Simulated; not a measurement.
## Thermal barriers: the amorphous limit

The layers that confine heat around a phase-change memory cell, and thermal barrier coatings, want the lowest attainable thermal conductivity.

α-quartz SiO2 serves as the reference. High-temperature limit of the Cahill–Pohl model. A layer 10 nm thick carries 1 GW/m².

Levels of theory: v_l, v_t, Young's modulus: r²SCAN, elastic tensor, Hill average; volume per atom: r²SCAN, relaxed cell; gap: r²SCAN.

Definitions used: κ_min = k_B n^(2/3)(v_l + 2v_t)/2.48 = 0.5567 (v_l + 2v_t)/V^(2/3); drop = flux × thickness/κ_min; relative value = κ_min/κ_min,ref.

```csv
crystal,v_l (km/s),v_t (km/s),V (Å³/atom),Young's modulus (GPa),E_g (eV),κ_min (W/(m·K)),temperature drop (K),κ_min (relative)
ZnTe (zinc blende),3.86,2.12,28.56,64.8,1.79,0.483,21,0.33
BaO (rock salt),4.58,2.50,21.30,96.0,2.38,0.694,14,0.47
"α-quartz SiO2, reference",6.07,4.09,12.62,95.7,6.60,1.464,6.8,1.00
"ZrO2 (Pbca, oP24)",7.34,3.71,13.35,187,4.37,1.460,6.8,1.00
```

Model phases, started by placing the elements on a structure type or from a typed cell, with no claim that they are known: ZrO2 (Pbca, oP24), which is of the brookite type and not the known high-pressure phase of the same space group. Runs started from generated or typed cells of the structure named: ZnTe. Over 15 meV/atom above the lowest phase of their formula at hand: ZrO2 (Pbca, oP24) (60 meV/atom, r²SCAN). Spin–orbit coupling is left out unless named; in separate runs it moves the gap by ZnTe −0.27 eV (r²SCAN); it moves the gap of BaO, ZrO2 (Pbca, oP24) by under 0.05 eV.

Arithmetic for BaO:

- κ_min = 0.5567 × (4.58 + 2 × 2.50)/21.30^(2/3) = 0.694 W/(m·K)
- temperature drop: 1 GW/m² × 10 nm/0.694 = 14 K
- relative κ_min: 0.694/1.464 = 0.47

For α-quartz SiO2, step by step:

κ_min = 0.5567 × (6.07 + 2 × 4.09)/12.62^(2/3) = 1.464 W/(m·K); temperature drop: 1 GW/m² × 10 nm/1.464 = 6.8 K.

In order of relative κ_min, lowest first: ZnTe (0.33 ± 0.0073), BaO (0.47 ± 0.011), ZrO2 (Pbca, oP24) (1.00 ± 0.022) ≈ α-quartz SiO2 (1.00 ± 0.022). The ± follows from allowances picked for this note (v_l 3 %, v_t 3 %, volume per atom 1 %), carried to first order and added in quadrature, each row's own inputs moving alone; ≈ joins neighbours closer than their two ± added in quadrature. 2 of the 3 others clearly beat the reference on this figure.

κ_min estimates the floor for disordered forms near or above the Debye temperature; it is no prediction for the crystal, which as a rule conducts more, and far more where bonds are stiff. Only crystals with gaps over 1.2 eV at this level were drawn, so that electrons carry little heat when undoped. Where several phases of a formula are at hand, those over 0.1 eV/atom above the lowest were not drawn (by r²SCAN where it compared them, else by the largest value; a layered or molecular lowest phase counts only with a dispersion term); other phases could lie lower still. Crystals of Pb, Bi, Tl or Hg, those whose gap spin–orbit coupling moves by over 0.3 eV, and those of Te, I or Sb with no such test at hand were not drawn. Values belong to the structures named, which need not be the stable ones; other polymorphs differ. Rows were sampled with a lean to familiar crystals, related or not, whatever their agreement with measurement; tables with many equal figures were not kept. Limits of the draw: no hydrogen; for moduli and speeds, an anisotropy index under 2.5, no layered crystals; no unfamiliar magnets, and cubic perovskites only if shown or known to be stable. As a rule kept out of such tables: 4f compounds, open-shell compounds run without a Hubbard term, cells found unstable in the tests at hand, cells close to a higher symmetry, and runs set to a pressure or over 12 % in volume from the crystal's fullest run.
